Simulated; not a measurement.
# Property card for SrTiO₃

SrTiO3:
```
CELL_PARAMETERS angstrom
     -2.74391     2.74391     3.90462
      2.74391    -2.74391     3.90462
      2.74391     2.74391    -3.90462
ATOMIC_POSITIONS crystal
  Sr 0.75000 0.25000 0.50000
  Sr 0.25000 0.75000 0.50000
  Ti 0.00000 0.00000 0.00000
  Ti 0.50000 0.50000 0.00000
  O  0.77464 0.27464 0.04929
  O  0.22536 0.72536 0.95071
  O  0.27464 0.22536 0.50000
  O  0.72536 0.77464 0.50000
  O  0.75000 0.75000 0.00000
  O  0.25000 0.25000 0.00000
```

Space group I4/mcm (No. 140); conventional cell a = 5.488 Å, b = 5.488 Å, c = 7.809 Å, α = 90.00°, β = 90.00°, γ = 90.00°.

Method: DFT-PBEsol with PAW potentials. The cell and atoms are relaxed at this level. Other levels are named where they apply.

### Cell and energy

```yaml
volume_per_atom: 11.76 Å³
density: 5.18 g/cm³
Formation energy from the elements (no fitted shifts): -3.21 eV/atom
```

### Electronic structure

```yaml
band_gap: 1.97 eV (smallest direct gap 1.98 eV)
valence_band_maximum: on the Γ–X line, 27 % of the way from Γ
conduction_band_minimum: at Γ
Electron effective mass, band 1 of 2 at the edge: 0.91 along x, 0.41 along z (mₑ)
Electron effective mass, band 2 of 2 at the edge: 0.67 along x, 0.41 along z (mₑ)
Electron effective mass with spin–orbit coupling: 0.41, 0.72, 0.82 mₑ (principal values)
hole_effective_mass: 0.99, 1.1, 11 mₑ (principal values)
Hole effective mass with spin–orbit coupling: 0.99, 1.1, 11 mₑ (principal values)
HSE06 gap on the PBEsol cell: 3.47 eV
Gap with spin–orbit coupling: 1.96 eV
```

### Mechanics

```yaml
Bulk modulus (Birch–Murnaghan fit): 182 GPa
Pressure derivative B′: 4.3
Elastic constants (relaxed ions, GPa): C11 = 320, C12 = 92.9, C13 = 119, C33 = 345, C44 = 85.6, C66 = 121
mechanical_stability: stable (all eigenvalues of C positive)
hill_bulk_and_shear_moduli: 182 and 101 GPa
Young's modulus: 256 GPa
Poisson's ratio: 0.27
debye_temperature_from_the_elastic_constants: 643 K
```

### Dielectric response

```yaml
Electronic dielectric constant ε∞ (DFPT): 6.32 (xx = yy), 6.35 (zz)
Born charges (a third of the trace): Sr +2.54, Ti +7.28, O -3.28 to -3.26 e
```

### Phonons

```yaml
Highest zone-centre frequency (without LO–TO term): 821 cm⁻¹
zone_centre_stability: unstable, softest mode 66i cm⁻¹
dynamical_stability_on_the_path: unstable, down to 67i cm⁻¹
```

The first step of the workflow began from a Materials Project structure, measured or hypothetical; the Crystallography Open Database files this formula in space group No. 140, but the cells were not matched. It is not the phase usual at ambient conditions (space group No. 221). The cell was relaxed with PBEsol under the symmetry of its start. No spin polarisation was allowed. The references are the lowest solids computed at this level, not always the standard phases (solids in place of the gases). Spin–orbit coupling is left out wherever it is not named.

Potentials: the earlier of the program's two PAW sets. The files were generated under PBE; for other functionals the program regenerates the frozen cores, and for LDA and PBEsol the local potential too.
